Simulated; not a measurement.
Infrared lines of transverse zone-centre modes from r²SCAN in a plane-wave PAW code:

| ω (cm⁻¹) | relative intensity |
|---|---|
| 360 | 5.7 |
| 390 | 7.2 |
| 448 | 21 |
| 493 | 11 |
| 695 | 1.6 |
| 776 | 4.7 |
| 796 | 9.3 |
| 1071 | 100 |
| 1079 | 53 |
| 1164 | 1.6 |

Q: Which compound is it?
A. Si, P6_3/mmc (Si on 4f)
B. Mg, hcp (Mg type)
C. SiO2, P3_121 (Si on 3a, O on 6c)
D. BaTiO3, P4mm (Ba on 1b, Ti on 1a, O on 2c, O on 1a)

A: C, SiO2, P3_121 (Si on 3a, O on 6c)

The r²SCAN relaxation kept the symmetry of its start.

Potentials: the earlier of the program's two PAW sets. The files were generated under PBE; for other functionals the program regenerates the frozen cores, and for LDA and PBEsol the local potential too.
